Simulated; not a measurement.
In₂GeS: competing structures

Level of theory: DFT PBE, scalar-relativistic, plane waves, PAW. Settings: cutoff 420 eV, Γ-centred meshes spaced at most about 0.3 Å⁻¹, and about 0.25 Å⁻¹ or finer for metals (2π included), Gaussian smearing. No spin polarisation.

The zero of energy is the elements' standard structures at the same level; no fitted shifts are applied.

These are static total energies at zero pressure. The comparison covers the computed candidates alone. For metals, differences of a few meV/atom aren't resolved. The zero gap of P6/mmm may come from the functional, which often closes small gaps. The reference form of S is held partly by dispersion forces, which this level lacks.

Invented guesses were relaxed alike, and ends that match in structure were merged. ΔE counts from the first row. Coordination counts Ge or S atoms around In (for each partner element, those within 1.25 times its shortest distance or 1.15 times the sum of covalent radii, where it is the nearest in units of that sum or under 1.3; a plus sign parts groups by distance over the sum of covalent radii; the shortest distance is added where it exceeds 1.18 times the sum of covalent radii). The ends were matched against large subsets of the Crystallography Open Database and the Materials Project, so a missing match doesn't prove that a structure is unreported.

| # | reached from | type and space group | atoms | Å³/atom | coordination | ΔE (meV/atom) | gap on mesh (eV) | in databases |
| --- | --- | --- | --- | --- | --- | --- | --- | --- |
| 1 | AgSbSe2 type (P4/mmm) | P4/mmm (No. 123) | 4 | 23.2 | In 6 | 0 | 0.00 | no match |
| 2 | random cell | P4/mmm (No. 123) | 4 | 24.3 | In 2 | 171 | 0.00 | no match |
| 3 | Ga2FeCo type (P4/mmm) | P4/mmm (No. 123) | 4 | 22.4 | In 8 from 3.0 Å | 177 | 0.00 | no match |
| 4 | TmIn2Sn type (P4/mmm) | P4/mmm (No. 123) | 4 | 22.4 | In 8 | 194 | 0.00 | no match |
| 5 | BaAgO2 type (P4/mmm) | P4/mmm (No. 123) | 4 | 23.3 | In 2+4 | 216 | 0.00 | no match |
| 6 | random cell | P6/mmm (No. 191) | 4 | 31.8 | In 3 from 3.2 Å | 514 | 0.00 | no match |

The lowest: Space group P4/mmm (No. 123), tetragonal, a = 4.044 Å, c = 5.678 Å. In on its first site is surrounded by 2 Ge at 2.84 Å and 4 S at 2.86 Å; In on its second site is surrounded by 2 S at 2.84 Å and 4 Ge at 2.86 Å; around Ge lie 6 In at 2.84–2.86 Å; around S lie 6 In at 2.84–2.86 Å. Its energy over the elements is −0.14 eV/atom. Whether it is stable depends on the other phases of the system, which aren't compared here. An observed structure of this formula, if there is one, may be missing.

```
In Ge S
1.0
     4.04373    0.00000    0.00000
     0.00000    4.04373    0.00000
     0.00000    0.00000    5.67756
In Ge S
2 1 1
Direct
  0.00000 0.00000 0.50000
  0.50000 0.50000 0.00000
  0.00000 0.00000 0.00000
  0.50000 0.50000 0.50000
```

The second: Space group P4/mmm (No. 123), tetragonal, a = 4.095 Å, c = 5.796 Å. Around In on its first site lie 4 In at 2.90 Å and 2 Ge at 2.90 Å; In on its second site is surrounded by 4 In at 2.90 Å and 2 S at 2.90 Å; around Ge lie 4 S at 2.90 Å and 2 In at 2.90 Å; S has 4 Ge at 2.90 Å and 2 In at 2.90 Å. Counting Ge or S atoms around In, the first has In 6 and the second has In 2. Cells relaxed within their symmetry can be saddle points. Some candidate types were left out of the draw beforehand, so a known form may be missing.
